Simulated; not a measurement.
# Relaxing a structure of Ti3AlC

The start is a relaxed Ti3AlC cell with every coordinate shifted by Gaussian noise of σ = 0.45 Å. The structure is fully relaxed (lattice and positions, P = 0) with PBEsol (plane waves to 420 eV, PAW, scalar-relativistic). The first steps use a coarse 6×6×6 k-mesh.

Input geometry:
```yaml
crystal:
  lattice:
    - [4.14068, 0.00000, 0.00000]
    - [0.00000, 4.14068, 0.00000]
    - [0.00000, 0.00000, 4.14068]
  atoms:
    - { symbol: Ti, position: [0.49950, 0.63814, 0.03269] }
    - { symbol: Ti, position: [0.85553, 0.42573, 0.42939] }
    - { symbol: Ti, position: [0.44384, 0.22470, 0.38266] }
    - { symbol: Al, position: [0.87859, 0.00785, 0.06487] }
    - { symbol: C, position: [0.68652, 0.40625, 0.77613] }
```

Q: How much energy is released per atom?

A: About 2.4 eV/atom.

Q: How do the shortest distances between atoms change?

A: The closest pairs of elements (up to four, under 3.6 Å), start → end: C–Ti 1.60 → 2.07 Å; Ti–Ti 1.91 → 2.80 Å; Al–C 2.19 → 2.02 Å; Al–Ti 2.20 → 2.83 Å.

Q: Write out the relaxed structure.

A: 
```cif
data_C2Al2Ti6
_chemical_formula_sum 'Ti6 Al2 C2'
_space_group_name_H-M_alt 'Amm2'
_space_group_IT_number 38
_space_group_name_Hall 'A 2 -2'
_cell_length_a 3.07485
_cell_length_b 6.49049
_cell_length_c 7.06942
_cell_angle_alpha 90.000
_cell_angle_beta 90.000
_cell_angle_gamma 90.000
loop_
_space_group_symop_operation_xyz
  'x, y, z'
  '-x, -y, z'
  '-x, y, z'
  'x, -y, z'
  'x, y+1/2, z+1/2'
  '-x, -y+1/2, z+1/2'
  '-x, y+1/2, z+1/2'
  'x, -y+1/2, z+1/2'
loop_
_atom_site_label
_atom_site_type_symbol
_atom_site_symmetry_multiplicity
_atom_site_Wyckoff_symbol
_atom_site_fract_x
_atom_site_fract_y
_atom_site_fract_z
_atom_site_occupancy
Ti1 Ti 2 b 0.50000 0.50000 0.88063 1
Ti2 Ti 4 d 0.00000 0.28194 0.17504 1
Al1 Al 2 b 0.50000 0.50000 0.45981 1
C1 C 2 b 0.50000 0.50000 0.17345 1
```
(The calculation used a cell of 5 atoms; values per cell refer to that cell.)

Final values are on a 15×10×10 k-mesh of the relaxed cell. The start holds a very short contact (Ti–C 1.60 Å). No spin polarisation in the result. The relaxed primitive cell holds an odd number of electrons. A magnetic state may lie lower.

Of the parent cell (Pm-3m (No. 221)): The relaxation started from an entry of Materials Project.

The runs began from a structure in Materials Project; this end point is another cell, not compared with measured phases.
